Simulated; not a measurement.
Consider the following.

WS₂:
```
CELL_PARAMETERS angstrom
      3.17171     0.00000     0.00000
     -1.58585     2.74678     0.00000
      0.00000     0.00000    12.55165
ATOMIC_POSITIONS crystal
  W  0.33333 0.66667 0.25000
  W  0.66667 0.33333 0.75000
  S  0.33333 0.66667 0.62567
  S  0.66667 0.33333 0.12567
  S  0.66667 0.33333 0.37433
  S  0.33333 0.66667 0.87433
```

This is the r²SCAN+D4-relaxed structure.

Q: All from plane-wave PAW r²SCAN+D4, unless another level is named. Predict the Bader charges.

A: W +1.46, S -0.73 e.

Q: And the electronic dielectric constant ε∞ (DFPT)?

A: 13.2 (xx = yy), 5.31 (zz).

Q: What about the Born charges (a third of the trace)?

A: W -0.38, S +0.19 e.

Space group P6_3/mmc. The cell was relaxed with r²SCAN+D4 under the symmetry of its start; of distortions, only those at the zone centre were tested. No spin polarisation was allowed. Scalar-relativistic: spin–orbit coupling is off unless named, which matters more the heavier the elements.

Potentials: the later of the program's two PAW sets.
